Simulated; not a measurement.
Computed with DFT PBE, scalar-relativistic, plane waves, PAW. All cells share a 420 eV cutoff and Γ-centred k meshes spaced at most about 0.3 Å⁻¹ (about 0.25 or finer for metals, 2π included). No spin polarisation.

These are static total energies at zero pressure.

Two relaxed structures of SrTiC:

1.

Space group P4/mmm (No. 123). a = 3.103 Å, b = 3.103 Å, c = 5.599 Å, α = 90.00°, β = 90.00°, γ = 90.00°
| atom | site | symmetry | x | y | z |
| --- | --- | --- | --- | --- | --- |
| Sr | 1c | 4/mmm | 0.5000 | 0.5000 | 0.0000 |
| Ti | 1b | 4/mmm | 0.0000 | 0.0000 | 0.5000 |
| C | 1d | 4/mmm | 0.5000 | 0.5000 | 0.5000 |

2.

Space group P-6m2 (No. 187). a = 3.641 Å, b = 3.641 Å, c = 5.164 Å, α = 90.00°, β = 90.00°, γ = 120.00°
| atom | site | symmetry | x | y | z |
| --- | --- | --- | --- | --- | --- |
| Sr | 1a | -6m2 | 0.0000 | 0.0000 | 0.0000 |
| Ti | 1f | -6m2 | 0.6667 | 0.3333 | 0.5000 |
| C | 1d | -6m2 | 0.3333 | 0.6667 | 0.5000 |

Question: Which form is favoured at zero pressure, and by what margin per atom?

Answer: Cell 1 is lower, by 94 meV/atom. Cell 1 has space group P4/mmm (No. 123), 18.0 Å³/atom and no gap on its mesh; cell 2 has space group P-6m2 (No. 187), 19.8 Å³/atom and no gap. Counting C atoms around Sr and Ti (those within 1.25 times the shortest such distance or 1.15 times the sum of covalent radii, 1.27 where that leaves under three; the shortest distance is added where it exceeds 1.18 times the sum of covalent radii), cell 1 has Sr 2, Ti 4 and cell 2 has Sr 6 from 3.3 Å, Ti 3. The denser one is the lower, and pressure would at first widen the difference. Even the lower one lies +0.08 eV/atom against the reference forms of the elements (uncorrected), so neither is stable at this level. In cell 1, Sr is surrounded by 2 C at 2.80 Å, 4 Sr at 3.10 Å and 8 Ti at 3.56 Å; Ti has 4 C at 2.19 Å, 4 Ti at 3.10 Å and 8 Sr at 3.56 Å; C is surrounded by 4 Ti at 2.19 Å and 2 Sr at 2.80 Å. In cell 2, around Sr lie 6 C at 3.33 Å, 6 Ti at 3.33 Å and 6 Sr at 3.64 Å; around Ti lie 3 C at 2.10 Å, 6 Sr at 3.33 Å and 6 Ti at 3.64 Å; around C lie 3 Ti at 2.10 Å and 6 Sr at 3.33 Å. Both come from invented guesses.

Cells relaxed within their symmetry can be saddle points.
